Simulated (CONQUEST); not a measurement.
Worked example: self-consistent single point of TaN (Amm2, 4 atoms in the cell; from Materials Project mp-1459, changed as shown) in CONQUEST.

All values come from this method and carry its errors: LDA (PW92), numerical atomic orbitals double-zeta with polarisation (the shipped basis), PseudoDojo norm-conserving potentials made for LDA (CONQUEST 1.3).

The change in words: lattice vector a scaled by 1.01. Reference geometry (P-6m2):
```yaml
crystal:
  lattice:
    - [2.91084, 0.00000, 0.00000]
    - [0.00000, 5.04171, 0.00000]
    - [0.00000, 0.00000, 2.86157]
  atoms:
    - { symbol: Ta, position: [0.00000, 0.00000, 0.50000] }
    - { symbol: Ta, position: [0.50000, 0.50000, 0.50000] }
    - { symbol: N, position: [0.50000, 0.16667, 0.00000] }
    - { symbol: N, position: [0.00000, 0.66667, 0.00000] }
```

Reference input (self-consistent single point, DFT, LDA (PW92), numerical atomic orbitals double-zeta with polarisation (the shipped basis), PseudoDojo norm-conserving potentials made for LDA): basis = DZP; Diag.MPMeshX, Y, Z = 6 3 6; potentials = PseudoDojo norm-conserving LDA; Grid.GridCutoff = 175 Ha; DM.SolutionMethod = diagon; Diag.kT = 0.003675 Ha; Diag.GammaCentred = true; minE.SCTolerance = 1.0e-06; SC.MaxIters = 100; SC.LinearMixingFactor = 0.3; SC.KerkerPreCondition = true; SC.KerkerFactor = 0.3 1/bohr. This run's input differs from it in these lines:

```diff
@@ -32,3 +32,3 @@
 # file: input.coords
-     5.500680944      0.000000000      0.000000000
+     5.555687092      0.000000000      0.000000000
      0.000000000      9.527458659      0.000000000
```

Output (repeated stretches shortened):

```
    PulayMixSC: Starting Pulay mixing, A_up =  0.300 A_dn =  0.300
    PulayMixSC: Spin non-polarised calculation.
    PulayMixSC: with Kerker preconditioning, q0 =  0.300
          Harris-Foulkes Energy            :     -4117.489791945785328 eV
          Free Energy (E-TS)               :     -4117.496854229475503 eV
    PulayMixSC: Pulay iteration     1 residual:              0.68245E-02
          Harris-Foulkes Energy            :     -4116.082273679460741 eV
          Free Energy (E-TS)               :     -4116.089431410241559 eV
    PulayMixSC: Pulay iteration     2 residual:              0.43931E-02
   [... lines left out ...]
          Free Energy (E-TS)               :     -4114.977706659870819 eV
    PulayMixSC: Pulay iteration     9 residual:              0.47572E-05
          Harris-Foulkes Energy            :     -4114.968489954700999 eV
          Free Energy (E-TS)               :     -4114.977692402845605 eV
    PulayMixSC: Pulay iteration    10 residual:              0.15617E-05
          Harris-Foulkes Energy            :     -4114.968491847947917 eV
          Free Energy (E-TS)               :     -4114.977694263765443 eV
    PulayMixSC: Pulay iteration    11 residual:              0.37786E-06
    PulayMixSC: Reached SCF tolerance of  0.37786E-06 after     11 iterations
      | Number of electrons      =        36.000001
      | GS Energy as E-(1/2)TS   =     -4114.973093055857134 eV
      | Free Energy as E-TS      =     -4114.977694263765443 eV
      |* Harris-Foulkes energy   =     -4114.968491847947917 eV
      |* DFT total energy        =     -4114.968491835369605 eV

    force: Forces on atoms (eV/a0)
    force:  Atom   X              Y              Z
    force:     1  -0.0000012025   0.0099137871  -0.0000000000
    force:     2  -0.0000012025   0.0099137871  -0.0000000000
    force:     3  -0.0019818145  -0.0192424058  -0.0000000000
    force:     4  -0.0019818145  -0.0192424058  -0.0000000000

    force: Maximum force :        0.01924241(eV/a0) on atom         3 in y direction
    force: Force Residual:        0.01537012 eV/a0
    force: Total stress:          7.30926085     2.94180407     4.48938093 GPa
    force: Average pressure:     -4.91348195 GPa

    get_E_and_F: Change in energy during last step of electronic optimisation: -0.69576E-07
```

The run converged in 11 iterations. CONQUEST prints the stress tensor with tension positive. Against the reference run the free energy goes up by 2.7 meV/atom and the pressure goes from -1.58 to -4.91 GPa.

The program uses no crystal symmetry, so grid and mesh can part values that symmetry would make equal. The atom-centred basis is finite, which shifts total energies and pressures against plane waves. The structure comes from a collection of computed structures, made at another level of theory; the collection holds predicted forms beside known ones. Its lattice was then scaled. No clean gap shows at this smearing width and mesh (spacing up to 0.42 Å⁻¹); the mesh is coarse for partly filled bands, so the values carry mesh errors.

Cost on one core: around 3 core-minutes (rough).
